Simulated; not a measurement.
Data:

TeMo:
```yaml
crystal:
  lattice:
    - [1.79328, -5.04651, 0.00000]
    - [1.79328, 5.04651, 0.00000]
    - [0.00000, 0.00000, 4.51741]
  atoms:
    - { symbol: Te, position: [0.64382, 0.35618, 0.25000] }
    - { symbol: Mo, position: [0.92667, 0.07333, 0.25000] }
    - { symbol: Te, position: [0.35618, 0.64382, 0.75000] }
    - { symbol: Mo, position: [0.07333, 0.92667, 0.75000] }
```

This is the PBE-relaxed structure.

Problem. All from DFT-PBE with PAW potentials, unless another level is named. Give the electronic character.

Solution. metallic (no gap).

Problem. Next, the density of states at the Fermi level?

Solution. 1.1 states/eV per atom (mean over ±0.08 eV).

Problem. Give the formation energy from the elements (no fitted shifts).

Solution. 0.36 eV/atom.

Space group Cmcm. The start of the workflow was typed in or built on a structure type; neither database checked (COD, Materials Project) lists it. Its standing as an ambient phase is unchecked. Symmetry was held in the PBE relaxation; its stability against distortions is not shown here. No spin polarisation was allowed. Its formation energy is positive at this level, so the cell may be metastable or incomplete. The references are the lowest solids computed at this level, not always the standard phases. Scalar-relativistic: spin–orbit coupling is off unless named, which matters more the heavier the elements.

Potentials: the earlier of the program's two PAW sets.
